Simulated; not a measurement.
According to DFT-r²SCAN with PAW potentials, ZrO$_{2}$ in the tetragonal phase (P4_2/nmc; Zr on 2a, O on 4d) relaxes to a = 3.601 Å, c = 5.228 Å. Its formation energy from the elements is -3.69 eV/atom, with no fitted shifts.

The Kohn–Sham gap is 4.60 eV (indirect). The valence maximum lies on the M–Γ line, 55 % of the way from M and the conduction minimum at Γ. The screened hybrid HSE06 puts the gap at 5.71 eV. Gap from r²SCAN with spin–orbit coupling: 4.60 eV. The electron mass is 0.63, 0.63, 2.2 mₑ (principal values). The hole mass is 0.70, 2.2, 10 mₑ (principal values).

An equation-of-state fit gives a bulk modulus of 179 GPa. Bader charges are Zr +2.70, O -1.35 e.

This is a known high-temperature phase of the composition, computed here at zero pressure and temperature. The r²SCAN relaxation kept the symmetry of its start; whether a distortion lowers the energy is not shown. No spin polarisation was allowed. The references are the lowest solids computed at this level, not always the standard phases (solids in place of the gases). Scalar-relativistic: spin–orbit coupling is off unless named, which matters more the heavier the elements.

Potentials: the later of the program's two PAW sets.
